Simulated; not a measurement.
A starting guess for V:

```xyz
1
Lattice="-1.5100 1.5100 1.5100 1.5100 -1.5100 1.5100 1.5100 1.5100 -1.5100" Properties=species:S:1:pos:R:3 pbc="T T T"
V      0.0000     0.0000     0.0000
```
Starting moments (μB, in the order of the atoms V): 2.0.

Question: What pressure does r²SCAN in a plane-wave PAW code find here?

Answer: -7.0 GPa.

Question: Cell and atoms are relaxed under the start's symmetry. What changes?

Answer: The volume shrinks by 3.8 % and the energy changes by -12 meV/atom; space group Im-3m. Structure at the end of this first relaxation, on a 15×15×15 k-mesh:
```xyz
1
Lattice="-1.4905 1.4905 1.4905 1.4905 -1.4905 1.4905 1.4905 1.4905 -1.4905" Properties=species:S:1:pos:R:3 pbc="T T T"
V      0.0000     0.0000     0.0000
```

Symmetry was held in the r²SCAN relaxation. The workflow began spin-polarised and lost its moments.

Potentials: the later of the program's two PAW sets.
